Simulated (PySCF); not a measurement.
**What different calculations give for C3H8O2Si (SMILES C=C[Si@@H](O)OC)**

**Molecular properties.** Highest occupied level: -9.31 eV (CAM-B3LYP/def2-TZVP, PySCF) [1]. Highest occupied level: -6.57 eV (PBE/def2-TZVP, PySCF) [1]. Highest occupied level: -6.88 eV (r2SCAN/def2-TZVP, PySCF) [1]. Orbital gap: 9.83 eV (CAM-B3LYP/def2-TZVP, PySCF) [1]. Orbital gap: 4.95 eV (PBE/def2-TZVP, PySCF) [1]. Orbital gap: 5.48 eV (r2SCAN/def2-TZVP, PySCF) [1].

[1] gas phase, geometry PBE0-D3(BJ)/def2-SVP.

Read each number with its level of theory.
